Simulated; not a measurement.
An unnamed-code run. Input:

Unnamed-code input:
```yaml
crystal:
  lattice:
    - [0.0, 1.8144007561, 1.8144007561]
    - [1.8144007561, 0.0, 1.8144007561]
    - [1.8144007561, 1.8144007561, 0.0]
  atoms:
    - { symbol: Cu, position: [0.0, 0.0, 0.0] }
kpoints:
  mp_grid: { grid: [19, 19, 19] }
  band_path:
    path:
      - [[0.0, 0.0, 0.0], [0.5, 0.0, 0.5], [0.625, 0.25, 0.625]]  # Γ-X-U
      - [[0.375, 0.375, 0.75], [0.0, 0.0, 0.0], [0.5, 0.5, 0.5], [0.5, 0.25, 0.75], [0.5, 0.0, 0.5]]  # K-Γ-L-W-X
    npoints: 18
basis: { xc_grid: 2 }
hamiltonian:
  xc: pbe
  pseudopotentials: { kind: paw }
scf:
  n_extra_bands: 8
  convergence: { dr2_threshold: 0.0000000001 }
  occupations: { method: gaussian, width: 0.1 }
checkpoint: { write: metal.run }
output:
  forces: true
  stress: true
  eigenvalues: true
  cutoff_correction: 700 eV
  dos:
    e_range: [-15.0, 12.0]
    de: 0.05
    nscf_kmesh: { grid: [29, 29, 29] }
    projected: { site_lists: { cell: [Cu] } }
```

Output (shortened):

```
Pseudopotentials: kind: paw
Pseudopotential: Cu, paw, valence charge 19
Functional definition: PBE
Crystal: 1 atoms, lattice volume = 11.946 Å³
Basis set: ecut = 420 eV, 259 PW (Γ), exchange–correlation on 36×36×36 points (8 copies of the dense FFT grid, shifted against one another)
Bands: 18, of which v1, the nominal top of the filled ones, is band 10 counted from 1 (9 counted from 0)
Symmetry: 48 space group operations
Space group: Fm-3m (ITA 225), of the structure as read, at distance tolerance 2.3e-5 Å
k-points: 220 of 6859
Initial wavefunctions: pseudopotential atomic-orbital guess
Eigensolver: davidson
Functional: x = pbe(κ = 0.804, μ = 0.2195149727645171), c = pbe(β = 0.06672455060314922)
SCF iter   1: F=—  HF=-6625.173353 eV  |F-HF|=—  |Δ(HF+E_count)|=         —  Δρ=7.80e-4  dr2=1.81e-5  ethr=1.77e-3  ⟨swp⟩=5.1  Hψ=19103  notcnv=0  defer=32
all-band conjugate gradients solve this SCF's bands
preconditioner: auto → none
SCF iter   2: F=—  HF=-6625.173423 eV  |F-HF|=—  |Δ(HF+E_count)|=   6.99e-5  Δρ=3.75e-4  dr2=3.80e-6  ethr=9.55e-8  ⟨swp⟩=2.7  Hψ=8343  notcnv=0  defer=103
SCF iter   3: F=—  HF=-6625.173436 eV  |F-HF|=—  |Δ(HF+E_count)|=   1.30e-5  Δρ=1.80e-4  dr2=7.53e-7  ethr=2.00e-8  ⟨swp⟩=2.0  Hψ=4377  notcnv=0  defer=103
SCF iter   4: F=—  HF=-6625.173438 eV  |F-HF|=—  |Δ(HF+E_count)|=   1.48e-6  Δρ=4.26e-6  dr2=5.38e-10  ethr=3.96e-9  ⟨swp⟩=2.0  Hψ=4269  notcnv=0  defer=103
SCF iter   5: F=—  HF=-6625.173438 eV  |F-HF|=—  |Δ(HF+E_count)|=   1.44e-9  Δρ=2.09e-6  dr2=1.20e-10  ethr=2.83e-12  ⟨swp⟩=2.0  Hψ=5345  notcnv=0  defer=103
SCF iter   6: F=-6625.173438 eV  HF=-6625.173438 eV  |F-HF|=2.36e-11  |Δ(HF+E_count)|=  7.82e-11  Δρ=1.93e-7  dr2=1.56e-12  ethr=1.00e-12  ⟨swp⟩=7.7  Hψ=15858  notcnv=0
SCF 1 converged in 6 iterations: F = -6625.173438 eV  dr2 = 1.56e-12
NSCF: frozen V_eff on 110 k-points
NSCF: frozen V_eff on 680 k-points
SCF converged after 6 iterations
Free energy (F): -6625.173438 eV
Harris-Foulkes:  -6625.173438 eV  (|F-HF|=2.36e-11)
Internal energy: -6625.171323 eV  (E = F + TS)
E sigma→0 (E₀):  -6625.172380 eV
Entropy (-TS):   -0.002115 eV (-2.115 meV/atom)
Estimated correction to a cutoff of 700 eV: -0.003336 eV
Fermi energy:    16.582050 eV
--- Per-component energies (eV) ---
  E_band       = -363.517164
  E_kinetic    = 299.786753
  E_local      = -4071.180775  (includes V_loc(G=0)·N_el)
  E_nonlocal   = 389.816124
  E_hartree    = 1792.703848
  E_xc         = -89.494297
  E_vxc        = -115.486130  (∫ρ·V_xc dr)
  E_paw        = -1662.887007  (= ΣΔE_a)
  E_vpaw       = -451.860981  (= ΣTr[D̂ρ^β])
  E_aug_tail   = 0.000242  (compensation charges beyond the density's cutoff)
  E_ewald      = -3283.916211
  E_smearing   = -0.002115  (= −TS)
  E_closure    = 0.000000  (closes the sum)
  Σ components = -6625.173438   (vs F -6625.173438, Δ=0.00e0)
  [band-id]    e_kinetic+e_local+e_nonlocal+2·e_hartree+e_vxc+e_vpaw+e_augmentation_tail = -363.517071   (vs E_band -363.517164, Δ=9.31e-5)
--- Forces (eV/Å), atoms counted from 1 ---
  atom   1  Cu     0.00000000     0.00000000     0.00000000
  max |Σ_I F_I| component: 0.0 eV/Å
--- Stress (GPa, compression-positive) ---
        0.003409       0.000000       0.000000
        0.000000       0.003409       0.000000
        0.000000       0.000000       0.003409
  P = ⅓ Tr σ = 0.0034 GPa (0.034 kbar)
  The stress holds the Pulay correction. Without it, at fixed plane waves, as pw.x and ABINIT print it: P = -0.1185 GPa
  The stress includes an estimate of the error left by incomplete SCF convergence (largest component -0.0001 GPa).
--- Band table (eV; the first three rows and the last of 220) ---
  k-point 0: bands = ["-96.0326", "-53.3470", "-53.3470", "-53.3470", "7.1995", "13.5497", "13.5497", "13.5497", "14.3679", "14.3679", "39.0370", "41.4491", "41.4491", "41.4491", "43.9478", "43.9478", "43.9478", "47.6834"]
  k-point 1: bands = ["-96.0323", "-53.3498", "-53.3474", "-53.3474", "7.2999", "13.5283", "13.5689", "13.5689", "14.3603", "14.3603", "38.4345", "40.2150", "41.1180", "41.1180", "44.4246", "44.4246", "45.2425", "48.1696"]
  k-point 2: bands = ["-96.0312", "-53.3578", "-53.3486", "-53.3486", "7.5980", "13.4695", "13.6196", "13.6196", "14.3439", "14.3439", "36.1602", "39.6833", "40.4930", "40.4930", "45.4558", "45.4558", "45.8397", "49.3986"]
  k-point 219: bands = ["-96.0154", "-53.4176", "-53.4137", "-53.3861", "12.4472", "12.9384", "13.1394", "14.3309", "15.0615", "22.3401", "22.5374", "24.7981", "25.7221", "43.2427", "45.3115", "45.8847", "50.3608", "61.5824"]
  band table: 18 of 18 bands, residual norms ≤ 1.0e-3 eV
```

Cost: roughly 12 core-seconds on shared cores.

Symmetry was held in the PBE relaxation. The run is not spin-polarised.

Potentials: the later of the program's two PAW sets.

The unnamed code is a plane-wave DFT program.
